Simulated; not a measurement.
Simulated. Plane-wave DFT: natural occupations of the f shells on orthogonalised atomic orbitals at the end of the run, rising, by spin; atoms or cell relaxed as the task says.

```
cell
1.0
    -2.7720    4.8012    6.9578
    -2.7720   -4.8012    6.9578
     5.5440    0.0000    6.9578
Tm In La
1 5 12
Direct
  0.4167 0.7500 0.0833
  0.7500 0.0833 0.4167
  0.0833 0.4167 0.7500
  0.2500 0.9167 0.5833
  0.5833 0.2500 0.9167
  0.9167 0.5833 0.2500
  0.3333 0.3333 0.3333
  0.6667 0.6667 0.6667
  0.0000 0.0000 0.0000
  0.5000 0.5000 0.5000
  0.8333 0.8333 0.8333
  0.1667 0.1667 0.1667
  0.0833 0.7500 0.4167
  0.4167 0.0833 0.7500
  0.7500 0.4167 0.0833
  0.5833 0.9167 0.2500
  0.9167 0.2500 0.5833
  0.2500 0.5833 0.9167
```

Starting moments (μB): Tm 2; others 0.

cell charge: 0 e
spin: collinear
scf start: searched state
lower state search: off
functional: PBEsol
wave cutoff: 420 eV
k mesh: 3, 3, 3
k shift: 0, 0, 0 mesh steps
gaussian smearing: 0.05 eV
task: relax atoms

Results:

```csv
shell atom,shell element,shell spin,shell occupation 1 (e),shell occupation 2 (e),shell occupation 3 (e),shell occupation 4 (e),shell occupation 5 (e),shell occupation 6 (e),shell occupation 7 (e)
1,Tm,up,0.99,0.99,0.99,0.99,1,1,1
1,Tm,down,0.6,0.6,0.65,0.97,0.97,0.98,0.99
```

Caveats: 4f shell without a U, which puts 4f levels too near the Fermi level; occupations loosely converged; open f or d shells may hold a state above the lowest; the supercell is small; a known weakness of the program can leave open 4f or 5f shells on a higher state.

Wall time of the runs: PBEsol single point (18 atoms), 8.2 s; PBEsol cell relaxation (6 atoms), 11 s; PBEsol relaxation (18 atoms), 7.2 min. They ran on 8 threads of Arm Neoverse V1. Launch command: `dft run input.yaml --threads 8 --pin off --max-ram 14336MiB --backend cpu --events-out ev --progress --plain --runs-dir out`. Each time covers all that its run computed. The hosts were shared with other jobs. The program was a development build.
